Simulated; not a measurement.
An input:

Input:
```yaml
crystal:
  lattice:
    - [4.5057244361, 0.0, 0.0]
    - [-2.252862218, 3.9020718241, 0.0]
    - [0.0, 0.0, 4.9913071893]
  atoms:
    - { symbol: Se, position: [0.2170861058, 0.0, 0.8333333333] }
    - { symbol: Se, position: [0.0, 0.2170861058, 0.1666666667] }
    - { symbol: Se, position: [0.7829138942, 0.7829138942, 0.5] }
kpoints:
  mp_grid: { grid: [7, 7, 6] }
hamiltonian:
  xc: r2scan
  pseudopotentials: { kind: paw }
scf:
  occupations: { method: gaussian, width: 0.01 }
relax:
  f_tol: 0.01
  max_steps: 60
  cell: { stress_tol: 0.008 }
output: { eigenvalues: true }
```

Q: How many symmetry operations and irreducible k-points will the run report?

A: 6 operations, 40 of 294 k-points.

Q: With a cutoff of 500 eV, how many plane waves at Γ?

A: 2221.

It took around 40 core-seconds (rough) on shared server cores.

Space group P3_121 (trigonal Se type). Symmetry was held in the r²SCAN relaxation. A crystal of weakly bound chains computed without a dispersion correction: the cell and the soft elastic constants depend strongly on that.

Potentials: the later of the program's two PAW sets.

The program is a plane-wave DFT code.
